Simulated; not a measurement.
Mn5Ge3 (space group P6_3/mcm)

```xyz
16
Lattice="7.0124 0.0000 0.0000 -3.5062 6.0729 0.0000 0.0000 0.0000 4.8743" Properties=species:S:1:pos:R:3 pbc="T T T"
Mn     0.8592     1.4881     3.6558
Mn     2.6470     4.5848     1.2186
Mn    -0.8592     1.4881     1.2186
Mn    -2.6470     4.5848     3.6558
Mn     5.2941     0.0000     3.6558
Mn     1.7183     0.0000     1.2186
Mn     0.0000     4.0486     0.0000
Mn     3.5062     2.0243     0.0000
Mn     3.5062     2.0243     2.4372
Mn     0.0000     4.0486     2.4372
Ge     4.2518     0.0000     1.2186
Ge     2.7606     0.0000     3.6558
Ge     2.1259     3.6822     3.6558
Ge     1.3803     2.3907     1.2186
Ge    -2.1259     3.6822     1.2186
Ge    -1.3803     2.3907     3.6558
```

The slice is a (-1 1 0 0) plane (indices of the conventional cell) through the point (0.667, 0.333, 0.000) (fractional), spanned by u = [001] and v = [110] in vectors of this cell: u (4.87 Å) and v (7.01 Å, at 90° to u). It covers one period; positions are fractions (u, v).

All values below come from PBEsol (plane waves to 420 eV, PAW, scalar-relativistic). k mesh 6×6×8. Near the nuclei the fields are pseudised (PAW); where an atom keeps semicore shells as valence, they peak there. Mn5Ge3 was relaxed with its symmetry unable to fall. Relaxed Mn5Ge3 ends ferromagnetic. This structure of Mn5Ge3 comes from the Materials Project and wasn't matched to a measured cell, so whether it has been observed is unchecked. Other magnetic orders were not checked, so this need not be the ground state.

Three fields on this plane, each scaled to ten steps between its own extremes (0 low, 9 high; the total valence density on a logarithmic scale, the potential cut 8 eV below its top; x marks points blanked near nuclei; v = 0 in the bottom row):

Map A
```
|xxxx87xxxxxxxx78xxx|
|xxxx658xxxxxx866xxx|
|xxx6334xxxxxx6567xx|
|8642222357876777677|
|32111111124579xx865|
|211122211136xxxxx85|
|31146652124xxxxxxx6|
|324xxxx6325xxxxxxx7|
|43xxxxxx535xxxxxxx7|
|34xxxxxx734xxxxxxx6|
|34xxxxxxx336xxxxx84|
|13xxxxxx522469xx852|
|015xxxxx30024677531|
|0035887410014788530|
|013577642003xxxxx51|
|1258xx964225xxxxxx3|
|348xxxxx633xxxxxxx4|
|36xxxxxxx437xxxxxx4|
|47xxxxxxx535xxxxxx3|
|37xxxxxxx5236xxxx42|
|36xxxxxxx4212566411|
|258xxxxx63111222111|
|3568xx9754211111112|
|8776777678753222246|
|xxx7656xxxxxx4336xx|
|xxxx668xxxxxx856xxx|
|xxxx87xxxxxxxx78xxx|
|xxxx98xxxxxxxx89xxx|
```

Map B
```
|xxxx12xxxxxxxx21xxx|
|xxxx120xxxxxx032xxx|
|xxx0231xxxxxx3651xx|
|0001332000014899621|
|21223332113688xx875|
|532111122467xxxxx77|
|63100000246xxxxxxx6|
|520xxxx0146xxxxxxx5|
|51xxxxxx036xxxxxxx5|
|41xxxxxx126xxxxxxx6|
|30xxxxxxx157xxxxx67|
|30xxxxxx014787xx786|
|200xxxxx01355656654|
|2211111112211111112|
|245665655310xxxxx00|
|3687xx787410xxxxxx0|
|376xxxxx751xxxxxxx0|
|46xxxxxxx621xxxxxx1|
|55xxxxxxx630xxxxxx1|
|55xxxxxxx6410xxxx02|
|66xxxxxxx6420000013|
|577xxxxx76422111123|
|2578xx8863112333221|
|0126998410000233100|
|xxx1563xxxxxx1320xx|
|xxxx230xxxxxx021xxx|
|xxxx12xxxxxxxx21xxx|
|xxxx13xxxxxxxx31xxx|
```

Map C
```
|xxxx32xxxxxxxx23xxx|
|xxxx324xxxxxx523xxx|
|xxx4213xxxxxx3125xx|
|6542111345653111245|
|22211112222210xx122|
|112222222110xxxxx01|
|12356654311xxxxxxx0|
|137xxxx9521xxxxxxx0|
|25xxxxxx831xxxxxxx0|
|26xxxxxx941xxxxxxx0|
|26xxxxxxx310xxxxx00|
|24xxxxxx631000xx000|
|125xxxxx42111233211|
|1135786421124687531|
|111233211124xxxxx52|
|2000xx000136xxxxxx4|
|200xxxxx013xxxxxxx6|
|20xxxxxxx149xxxxxx6|
|20xxxxxxx138xxxxxx5|
|10xxxxxxx1259xxxx73|
|10xxxxxxx1134566532|
|110xxxxx01122222221|
|2221xx0122222111122|
|6542111356543111245|
|xxx5213xxxxxx3124xx|
|xxxx325xxxxxx423xxx|
|xxxx32xxxxxxxx23xxx|
|xxxx32xxxxxxxx23xxx|
```

Question: Assign the maps to these fields: ELF of the up spins; valence electron density; spin density, up minus down.

Answer: A is the valence electron density; B is the ELF of the up spins; C is the spin density, up minus down.
